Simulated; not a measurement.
Si$_{3}$N$_{4}$ (P6_3/m), relaxed and computed with several functionals (plane waves, PAW).

```
functional  a (Å)  c (Å)  V (Å³/atom)  gap (eV)  ΔH_f (eV/atom)  B₀ by P(V) fit (GPa)  K_Hill (GPa)  G_Hill (GPa)    ε∞    ε0  highest Γ mode, no LO–TO term (cm⁻¹)  electron conductivity mass (mₑ)  Θ_D (K)
----------  -----  -----  -----------  --------  --------------  --------------------  ------------  ------------  ----  ----  ------------------------------------  -------------------------------  -------
r²SCAN      7.606  2.906        10.40      4.99           -1.27                   254           255           131  4.00  7.70                                  1068                             0.49      974
PBEsol      7.625  2.910        10.47      4.19           -1.21                   241           242           118  4.32  8.26                                  1040                             0.49      924
LDA         7.574  2.891        10.26      4.22           -1.41                   252           252           121  4.26  8.15                                  1058                             0.50      935
```

All cells were relaxed under the symmetry of their starts (and spin orders); stability against distortions was not tested throughout.

Potentials: the later of the program's two PAW sets.

The program is a plane-wave DFT code.

Formation energies count from the lowest solids of the elements computed at the same level, not from gases.
